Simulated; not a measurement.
ScF3:
```xyz
4
Lattice="4.0628 0.0000 0.0000 0.0000 4.0628 0.0000 0.0000 0.0000 4.0628" Properties=species:S:1:pos:R:3 pbc="T T T"
Sc     0.0000     0.0000     0.0000
F      2.0314     0.0000     0.0000
F      0.0000     2.0314     0.0000
F      0.0000     0.0000     2.0314
```

Relaxed with PBE. Special points in fractions of this cell's reciprocal vectors: Γ (0.000, 0.000, 0.000); X (0.000, 0.500, 0.000); M (0.500, 0.500, 0.000); R (0.500, 0.500, 0.500).

### Question
List the band energies nearest the valence-band maximum at these points for the unnamed program at the PBE level (PAW).

### Answer
In eV from the valence-band maximum; about four levels below and three above (degenerate sets whole), none deeper than 8.9 eV; points with the same levels are listed once.

| k | below | above |
|---|---|---|
| Γ | -0.54 -0.54 -0.54 -0.52 -0.52 -0.52 | 6.15 6.15 6.15 |
| X | -1.06 -1.06 -0.65 -0.52 -0.52 | 6.18 6.95 6.95 |
| M | -1.04 -1.04 -0.88 -0.88 0.00 | 6.98 6.98 7.56 |
| R | -2.10 -2.10 -2.10 0.00 0.00 0.00 | 7.60 7.60 7.60 |

Space group Pm-3m (ReO3 type). The workflow started from an entry of the Crystallography Open Database (COD, 300 K), which files this formula under 4 space groups. Its standing as an ambient phase is unchecked. The PBE relaxation kept the symmetry of its start; its stability against distortions is not shown here. The run is not spin-polarised.

Potentials: the later of the program's two PAW sets.
